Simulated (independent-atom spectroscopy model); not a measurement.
# CaFe₄Sb₁₂: X-ray fluorescence

Material: CaFe₄Sb₁₂, density 7.455 g/cm³ (from a DFT-relaxed cell). Calculated with the Sherman equation for a thick sample under monochromatic light: primary fluorescence only, ideal detector. Only a fixed set of main lines is modelled (Kα, Kβ; from Sc Lℓ, Lη, Lα, Lβ1-4,6,15, Lγ1-3; from Gd Mα and Mβ, which are rough), and Siegbahn partners within 80 eV are merged at their weighted mean. Lines under 1 keV or 0.3 % are left out.

Input settings:

```yaml
task: "xrf"
elements: ["Ca", "Fe", "Sb"]
counts: [1, 4, 12]
density: 7.455   # g/cm^3
photon_energy: 59.54   # keV
incidence_angle: 90   # deg
take_off_angle: 30   # deg
```

Conditions: 59.54 keV photons, incidence 90°, take-off 30° from the surface.

| energy (keV) | assignment | relative intensity | depth (μm) |
| --- | --- | --- | --- |
| 3.604 | Sb Lα1,2 | 0.35 | 1.7 |
| 26.111 | Sb Kα2 | 52.6 | 47 |
| 26.359 | Sb Kα1 | 100.0 | 48 |
| 29.710 | Sb Kβ1,3 | 36.1 | 62 |
| 30.393 | Sb Kβ2 | 7.3 | 64 |

The depth is the 1/e sampling depth of each line in this geometry.

No peak is listed for Ca, Fe: its lines are not excited, lie outside the range or fall under the cut.
